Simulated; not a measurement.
## PaH2 (fluorite structure)

Computed with an electronic-structure code (plane waves, PAW, 420 eV cutoff): PBEsol, scalar-relativistic, collinear spin, Γ-centred 10×10×10 mesh, 0.05 eV Gaussian smearing; PAW files: the program's generated set soft_2.

```
CELL_PARAMETERS angstrom
0.00000 2.61239 2.61239
2.61239 0.00000 2.61239
2.61239 2.61239 0.00000
ATOMIC_POSITIONS crystal
Pa 0.00000 0.00000 0.00000
H 0.25000 0.25000 0.25000
H 0.75000 0.75000 0.75000
```

This is a trial structure made by placing the elements on a prototype's sites, so it needn't be the stable form.

Magnetic state: ferromagnetic, site spin moments Pa 0.54 μB.

Cell and atoms are those of this level's equilibrium.

The cell has space group Fm-3m (read at 0.01 Å). In it the stress is -0.05, -0.05, -0.05, 0.00, 0.00, 0.00 GPa and the largest force component 0.000 eV/Å. Each change below starts from this cell, without further relaxation. Stress is in GPa, positive in compression, in the order xx, yy, zz, yz, xz, xy; energies are counted from the cell above and are free energies with the smearing's entropy, which match forces and stress in a metal.

**Question.** What happens when atom 1 (Pa) is moved by 0.02 Å along y?

**Answer.** The energy changes by 1.5 meV per cell, and the force on it along the shift is -0.148 eV/Å (−F/u = 7.38 eV/Å²). Stress: -0.03, -0.05, -0.03, 0.00, 0.00, 0.00.
```
atom  Fx (eV/Å)      Fy     Fz
 Pa1      0.000  -0.148  0.000
  H2      0.000   0.074  0.000
  H3      0.000   0.074  0.000
```
In a harmonic crystal the energy would rise by −½F·u = ½ × 7.38 × 0.02² eV = 1.5 meV, which matches.

**Question.** What stress follows from an engineering strain of 1 % in xz, atoms carried along?

**Answer.** -0.05, -0.04, -0.05, 0.00, 0.39, 0.00 GPa; the energy changes by -0.4 meV per cell.
```tsv
atom	Fx (eV/Å)	Fy	Fz
Pa1	0.000	0.000	0.000
H2	0.000	-0.047	0.000
H3	0.000	0.047	0.000
```
The stress changes with the wrong sign for a stable crystal (a clamped-atom constant of about -39 GPa), so the cell is unstable against this strain on this mesh; in a metal a finer mesh can change the sign.

No spin–orbit coupling, a notable omission for heavy elements. The run wasn't fully tested for a lower electronic state. Site moments are of spin, integrated over atomic spheres. No antiparallel order was tried.

Time and hardware: 3 timed runs behind this (inputs of 3 atoms) took 4.1 to 11 s of wall time each, on 4 threads of Arm Neoverse V1. Launch command: `dft run input.yaml --threads 4 --pin off --max-ram 4096MiB --backend cpu --events-out ev --progress --plain --runs-dir out`. The hosts were shared with other jobs. The program was a development build.
